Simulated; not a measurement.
A starting guess for YN:

```
CELL_PARAMETERS angstrom
      0.00000     2.44675     2.44675
      2.44675     0.00000     2.44675
      2.44675     2.44675     0.00000
ATOMIC_POSITIONS crystal
  N  0.00000 0.00000 0.00000
  Y  0.50000 0.50000 0.50000
```

**Question.** What pressure does PBE (plane waves, PAW) find here?

**Answer.** 1.3 GPa.

**Question.** Cell and atoms are relaxed under the start's symmetry. What changes?

**Answer.** The volume grows by 0.8 % and the energy falls by less than 1 meV/atom; space group Fm-3m. Structure at the end of this first relaxation, on an 8×8×8 k-mesh:
```
CELL_PARAMETERS angstrom
      0.00000     2.45315     2.45315
      2.45315     0.00000     2.45315
      2.45315     2.45315     0.00000
ATOMIC_POSITIONS crystal
  N  0.00000 0.00000 0.00000
  Y  0.50000 0.50000 0.50000
```

The PBE relaxation kept the symmetry of its start. The run is not spin-polarised.

Potentials: the later of the program's two PAW sets.
